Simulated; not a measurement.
The guess for SnSeS was proposed by analogy with related compounds (P-3m1, No. 164). Its size is a guess.

```xyz
6
Lattice="3.7500 0.0000 0.0000 -1.8750 3.2476 0.0000 0.0000 0.0000 12.3000" Properties=species:S:1:pos:R:3 pbc="T T T"
Sn    0.0000    0.0000    2.9520
Sn    0.0000    0.0000    9.3480
Se    1.8750    1.0825    4.5633
Se    0.0000    2.1651    7.7367
S     0.0000    2.1651    1.5744
S     1.8750    1.0825   10.7256
```

Level of theory: DFT PBE, scalar-relativistic, plane waves, PAW. Cutoff 420 eV, Gaussian smearing, Γ-centred meshes. Cell and atoms relax first on a coarse mesh, the cell is then made exact in the group found at 0.06 to 0.08 Å, and last on a converged mesh; the steps can't lower the symmetry of their start. No spin polarisation.

A guess keeps its type if space group and coordination stay and the shape of the cell changes little (axis ratios within about 15 %, angles within 6°); the volume may change.

Question: Will the relaxed cell still be of the starting type?

Answer: It keeps its type. The symmetry stays P-3m1 (No. 164). The volume per atom grows by 14.8 %, from 25.0 to 28.7 Å³. The shortest distance goes from 2.57 Å (Sn–S) to 2.63 Å (Sn–S). The ratio c/a of the conventional cell changes by a factor of 1.11. Counting neighbours within 15 % of an atom's shortest distance, the start has S 3, Se 3, Sn 6 and the end S 3, Se 3, Sn 6.

The zero of energy is the elements' standard structures at the same level; no fitted shifts are applied. The references include grey tin.

Question: At what energy does it end?

Answer: −0.350 eV/atom. A negative formation energy is needed for stability but isn't enough: competing phases decide.

The last run used a 12×12×2 mesh (in the run's order of axes) for its 6-atom cell and Gaussian smearing of 0.02 eV. No dispersion correction is applied, so the spacing and binding between layers, chains or molecules are poorly described. The reference forms of S and Se are held partly by dispersion forces, which this level lacks. Symmetry constrained the relaxation, so the result can be a saddle point.

Run times: 3 of the runs behind this (PBE cell relaxation; inputs of 6 atoms) needed 23 s to 4.6 min of wall time each, on one thread of Intel Xeon at 2.5 GHz (Skylake/Cascade Lake). Launch command: `dft run input.yaml --threads 1 --pin off --max-ram 2560MiB --backend cpu --events-out ev --progress --plain --runs-dir out`. The hosts were shared, so the times are rough. The program was a development build.
